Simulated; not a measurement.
**LaCl₃: computed property card**

LaCl3:
```cif
data_Cl6La2
_chemical_formula_sum 'La2 Cl6'
_space_group_name_H-M_alt 'P 1'
_space_group_IT_number 1
_cell_length_a 7.31530
_cell_length_b 7.31530
_cell_length_c 4.27822
_cell_angle_alpha 90.000
_cell_angle_beta 90.000
_cell_angle_gamma 120.000
loop_
_space_group_symop_operation_xyz
  'x, y, z'
loop_
_atom_site_label
_atom_site_type_symbol
_atom_site_fract_x
_atom_site_fract_y
_atom_site_fract_z
_atom_site_occupancy
La1 La 0.66667 0.33333 0.75000 1
La2 La 0.33333 0.66667 0.25000 1
Cl1 Cl 0.61473 0.70024 0.75000 1
Cl2 Cl 0.38527 0.29976 0.25000 1
Cl3 Cl 0.91448 0.61473 0.25000 1
Cl4 Cl 0.08552 0.38527 0.75000 1
Cl5 Cl 0.29976 0.91448 0.75000 1
Cl6 Cl 0.70024 0.08552 0.25000 1
```

Space group P6_3/m (No. 176); conventional cell a = b = 7.3153 Å, c = 4.2782 Å, α = β = 90.00°, γ = 120.00°.

Method: LDA in a plane-wave PAW code. The cell and atoms are relaxed at this level. Other levels are named where they apply.

### Cell and energy

```yaml
volume_per_atom: 24.78 Å³
density: 4.11 g/cm³
Formation energy from the elements (no fitted shifts): -2.46 eV/atom
```

### Electronic structure

```yaml
band_gap: 3.90 eV (indirect)
valence_band_maximum: at M
conduction_band_minimum: on the Γ–A line, 62 % of the way from Γ (2 equivalent valleys)
smallest_direct_gap_on_the_standard_path: 3.91 eV
electron_effective_mass: 5.4, 5.4, 16 mₑ (principal values)
hole_effective_mass: 1.2, 1.3, 4.0 mₑ (principal values)
```

### Mechanics

```yaml
Bulk modulus (Birch–Murnaghan fit): 382 kbar
Pressure derivative B′: 4.6
```

The first step of the workflow began from a Materials Project structure, measured or hypothetical; the Crystallography Open Database copy checked does not list it. Whether it is the stable phase at ambient conditions was not checked. The cell was relaxed with LDA under the symmetry of its start; whether a distortion lowers the energy is not shown. The references are the lowest solids computed at this level, not always the standard phases (solids in place of the gases). Spin–orbit coupling is left out wherever it is not named.

Potentials: the later of the program's two PAW sets.
